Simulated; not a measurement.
A generated cell, not matched to a known phase here, of CdS2: Pnnm (No. 58), oP6; a = 5.0183 Å, b = 6.2710 Å, c = 4.0428 Å, α = β = γ = 90.00°; Cd 2a (0.000, 0.000, 0.000); S 4g (0.170, 0.596, 0.000). Calculation: PBEsol (plane waves to 420 eV, PAW, scalar-relativistic). Element references, the lowest calculated here: S (Fddd), Cd (P6₃/mmc).

Total energies (eV/atom, σ → 0; comparable only within this code, potentials and settings):

```json
[
 {"phase": "CdS2 (Pnnm)", "E (eV/atom)": "-3318.288"},
 {"phase": "S (Fddd)", "E (eV/atom)": "-884.892"},
 {"phase": "Cd (P6₃/mmc)", "E (eV/atom)": "-8184.063"},
 {"phase": "CdS (P6₃mc)", "E (eV/atom)": "-4535.113"}
]
```

Problem. What is the formation energy of this Pnnm form of CdS2 from the elements?

Solution. E_f = -3318.288 − [1 × (-8184.063) + 2 × (-884.892)] / 3 = -0.34 eV/atom (-1.0 eV per formula unit).

Problem. How does this cell stand against the other phases calculated?

Solution. It lies 0.08 eV/atom above their hull: CdS2 → CdS + S (CdS P6₃mc, S Fddd) releases that much. A lower structure of this composition may exist.

Hull of the energies calculated here, no anion corrections, zero temperature, no zero-point energy; an uncalculated phase could lie lower. Values are rounded to 0.01 eV/atom. Not shown to be the ambient phase of their composition (a lower form may be missing, and a cell relaxed within its start's symmetry can be a saddle point): CdS2 (Pnnm). The compounds carry no spin polarisation.
